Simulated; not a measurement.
According to DFT-PBEsol with PAW potentials, HfC in the zinc blende structure (F-43m) relaxes to a = 4.996 Å. Hf has 4 nearest neighbours from 2.16 Å (tetrahedral); C has 4 nearest neighbours from 2.16 Å (tetrahedral). Its formation energy from the elements is -0.26 eV/atom, with no fitted shifts.

It is gapped at this level: 0.19 eV (direct). The valence maximum lies at W and the conduction minimum at W (6 equivalent valleys). HSE06 on the same cell gives 0.93 eV. Gap from PBEsol with spin–orbit coupling: 0.08 eV (the band order may be inverted). The electron mass is 0.40, 0.40, 3.1 mₑ (principal values). The hole mass is 0.70, 0.70, 9.8 mₑ (principal values).

The bulk modulus is 163 GPa. The relaxed-ion elastic constants in GPa are C11 = 171, C12 = 159, C44 = 55.0. The elastic constants imply a Debye temperature near 210 K. Perturbation theory gives ε∞ = 22.4. Letting the ions move raises it to ε0 = 30.1. Born charges are Hf +4.15, C -4.15 e. The phonon dispersion is stable (no imaginary branch). Without the LO–TO term the highest mode at Γ lies at 559 cm⁻¹.

The start of the workflow was typed in or built on a structure type; neither database checked (COD, Materials Project) lists it. It is not the phase usual at ambient conditions (space group No. 225). Symmetry was held in the PBEsol relaxation. No spin polarisation was allowed. The references are the lowest solids computed at this level, not always the standard phases. Scalar-relativistic: spin–orbit coupling is off unless named, which matters more the heavier the elements.

Potentials: the earlier of the program's two PAW sets. The files were generated under PBE; for other functionals the program regenerates the frozen cores, and for LDA and PBEsol the local potential too.
